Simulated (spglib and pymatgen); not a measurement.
Consider the following.

```cif
data_Br4Hg2
_chemical_formula_sum 'Hg2 Br4'
_space_group_name_H-M_alt 'P 1'
_space_group_IT_number 1
_cell_length_a 4.16403
_cell_length_b 4.16403
_cell_length_c 12.78552
_cell_angle_alpha 90.000
_cell_angle_beta 90.000
_cell_angle_gamma 110.776
loop_
_space_group_symop_operation_xyz
  'x, y, z'
loop_
_atom_site_label
_atom_site_type_symbol
_atom_site_fract_x
_atom_site_fract_y
_atom_site_fract_z
_atom_site_occupancy
Hg1 Hg 0.66531 0.33469 0.49984 1
Hg2 Hg 0.33469 0.66531 0.99984 1
Br1 Br 0.60897 0.39103 0.12714 1
Br2 Br 0.39103 0.60897 0.62714 1
Br3 Br 0.05958 0.94042 0.87302 1
Br4 Br 0.94042 0.05958 0.37302 1
```

Task: Find the space group, the conventional cell and the occupied Wyckoff positions.

Result: Orthorhombic, point group mm2, Pearson symbol oS12; the primitive cell holds 6 atoms. Sites, in one of the equivalent choices of origin:

Space group Cmc2₁ (No. 36); a = 4.730 Å, b = 6.854 Å, c = 12.786 Å, α = 90.00°, β = 90.00°, γ = 90.00°

```csv
atom,site,symmetry,x,y,z
Hg,4a,m..,0.0000,0.3347,0.0002
Br,4a,m..,0.0000,0.3910,0.3729
Br,4a,m..,0.0000,0.0596,0.1270
```

Structure: Materials Project mp-23292, relaxed with DFT. (spglib and pymatgen; tolerance 0.01 Å.)
